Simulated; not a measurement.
**Question.** SiSe$_{2}$ in space group Ibam (No. 72; Si on 4a, Se on 8j) is relaxed with PBE+D3(BJ) (plane waves, PAW). What lattice parameters of the conventional cell result?

**Answer.** a = 5.859 Å, b = 9.484 Å, c = 5.838 Å.

**Question.** Give the free coordinates with the occupied sites.

**Answer.** In one choice of origin and axes:

| atom | site | symmetry | x | y | z |
|---|---|---|---|---|---|
| Si | 4a | 222 | 0.0000 | 0.0000 | 0.2500 |
| Se | 8j | ..m | 0.2773 | 0.3737 | 0.0000 |

**Question.** Is it a metal or does it have a gap at this level?

**Answer.** A gap of 1.48 eV, indirect.

The PBE+D3(BJ) relaxation kept the symmetry of its start; of distortions, only those at the zone centre were tested. Spin–orbit coupling is left out wherever it is not named.

Potentials: the later of the program's two PAW sets.
